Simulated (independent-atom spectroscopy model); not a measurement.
**LaZnSbO: neutron scattering length density**

Material: LaZnSbO, density 6.518 g/cm³ (from a DFT-relaxed cell). Computed from tabulated neutron scattering lengths and cross sections; absorption goes as the wavelength, and magnetic scattering is left out.

Wavelength 4.75 Å.

* Scattering length density: 2.90 × 10⁻⁶ Å⁻²
* Critical q: 0.0121 Å⁻¹
* Absorption coefficient: 0.454 cm⁻¹
* Incoherent coefficient: 0.0139 cm⁻¹
* N × coherent cross section (no crystal structure): 0.238 cm⁻¹
* 1/e length, absorption and incoherent: 21.4 mm
* X-ray scattering length density at Cu Kα (rₑNΣf₁, Henke): 46.3 × 10⁻⁶ Å⁻²
